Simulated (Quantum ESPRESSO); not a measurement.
**Quadrupole interaction in SnO$_{2}$**

```xyz
6
Lattice="4.7880 0.0000 0.0000 0.0000 4.8666 0.0000 0.0000 0.0000 3.2409" Properties=species:S:1:pos:R:3 pbc="T T T"
Sn     2.3940     2.4333     1.6204
Sn     0.0000     0.0000     0.0000
O      1.3974     1.5624     0.0000
O      3.3906     3.3042     0.0000
O      3.7914     0.8709     1.6204
O      0.9966     3.9957     1.6204
```
The cell comes from the Materials Project (a computed structure). It is SnO2 in Pnnm; whether this form has been observed was not checked. Stability against distortions was not tested.

Computed: field gradients by the PAW reconstruction of the field gradient on a scalar-relativistic PBE ground state (a modified build of Quantum ESPRESSO, JTH datasets), 22.5 Ha, k-mesh 5×5×7 through Γ.

| site | site symmetry | Vzz (10²¹ V/m²) | η_Q | ∣C_Q∣ (MHz) |
|---|---|---|---|---|
| Sn (atoms 1, 2) | 2/m | -5.06 | 0.73 | – |
| O (atoms 3, 4, 5, 6) | m | -11.30 | 0.13 | 7.00 (¹⁷O) |

Quadrupole moments taken as inputs (sizes, barn, from the tables of PySCF and pymatgen): ¹⁷O 0.0256.

Convention: |Vzz| is the largest principal value, η_Q = (Vxx − Vyy)/Vzz, |C_Q| = |eQVzz/h|. Cores are frozen. Against all-electron runs on small test molecules, this scheme's |Vzz| missed by −2 to +6 % on O. Sn had no test against all-electron runs. Spin–orbit coupling is left out, a limit on Sn. The structure is static (0 K, no zero-point motion).
